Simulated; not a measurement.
Sr₃Sc₃N₅: Field gradients at the nuclei

The cell is a Materials Project structure (computed, not necessarily an observed phase).

Space group P-1 (No. 2); a = 6.2297, b = 7.8145, c = 9.1549 Å, α = 108.25°, β = 105.62°, γ = 98.36°.

| site | Wyckoff | site symmetry | x | y | z |
| --- | --- | --- | --- | --- | --- |
| Sr1 | 2i | 1 | 0.7783 | 0.4332 | 0.5979 |
| Sr3 | 2i | 1 | 0.6757 | 0.8539 | 0.8912 |
| Sr5 | 2i | 1 | 0.6771 | 0.6245 | 0.2025 |
| Sc7 | 2i | 1 | 0.8955 | 0.3076 | 0.9654 |
| Sc9 | 2i | 1 | 0.7177 | 0.9606 | 0.5740 |
| Sc11 | 2i | 1 | 0.1385 | 0.8680 | 0.7089 |
| N13 | 2i | 1 | 0.9913 | 0.0908 | 0.8033 |
| N15 | 2i | 1 | 0.8258 | 0.7105 | 0.5140 |
| N17 | 2i | 1 | 0.7693 | 0.5136 | 0.8885 |
| N19 | 2i | 1 | 0.3974 | 0.9206 | 0.6074 |
| N21 | 2i | 1 | 0.2677 | 0.7563 | 0.8820 |

One atom of each set is listed.

Computed with an electronic-structure code: DFT, LDA, plane waves and PAW, scalar-relativistic, 420 eV cutoff, Γ-centred 5×4×4 k-points, Fermi–Dirac smearing 0.02 eV.

C_Q = eQV_zz/h, which is 24.18 MHz for Q = 1 b and V_zz = 10²¹ V/m²; η = (V_xx − V_yy)/V_zz.

Sr-87: I = 9/2, Q = 305.0 mb; ⁴⁵Sc: I = 7/2, Q = -220.0 mb; 14N: I = 1, Q = 20.44 mb. Nuclear quadrupole moments: year-2017 set (Pyykkö).

```csv
site,atoms,first shell,V_zz (10²¹ V/m²),η,C_Q (MHz)
Sr1,2,3 N at 2.52–2.67 Å; also 1 N at 3.14 Å,12.76,0.22,94.1
Sr3,2,6 N at 2.52–3.01 Å,6.85,0.53,50.5
Sr5,2,5 N at 2.58–2.97 Å,8.24,0.14,60.7
Sc7,2,4 N at 2.07–2.15 Å,4.44,0.49,-23.6
Sc9,2,4 N at 2.09–2.16 Å,-6.08,0.23,32.4
Sc11,2,4 N at 2.08–2.14 Å,4.58,0.68,-24.4
N13,2,3 Sc at 2.14–2.15 Å; also 3 Sr at 2.83–2.94 Å,-2.82,0.87,-1.40
N15,2,"2 Sc at 2.12–2.13 Å, 2 Sr at 2.52–2.58 Å; also 1 Sr at 3.14 Å",2.78,0.26,1.38
N17,2,"2 Sc at 2.12–2.14 Å, angle 86°; also 4 Sr at 2.55–2.97 Å",1.49,0.16,0.736
N19,2,3 Sc at 2.09–2.16 Å; also 2 Sr at 2.67–2.95 Å,-2.95,0.95,-1.46
N21,2,"2 Sc at 2.07–2.08 Å, angle 126°; also 3 Sr at 2.52–3.01 Å",-3.54,0.80,-1.75
```

At Sr1 V_zz stands upright on the plane through its three neighbours (within 7°). At N17 V_zz stands upright on the plane of its two bonds (within 8°).

At this cell the LDA pressure is -7 GPa, so with LDA the cell would shrink if it were relaxed. The largest force is 0.3 eV/Å, so the atoms aren't at the calculated equilibrium and relaxing them would move these values. Without spin–orbit coupling (the program notes it for Sr) the gradients can shift by some per cent, and by up to a factor of two, as the program warns. Where η is near 1 the sign of V_zz means little.

The run behind this (22 atoms in its input) took 2.3 min (wall time) on 2 threads of Arm Neoverse V1, with a peak memory of 1.6 GiB. Launch command: `dft run input.yaml --threads 2 --pin off --max-ram 5120MiB --backend cpu --events-out ev --progress --plain --runs-dir out`. The host was shared, so the time is rough. The program was a development build.
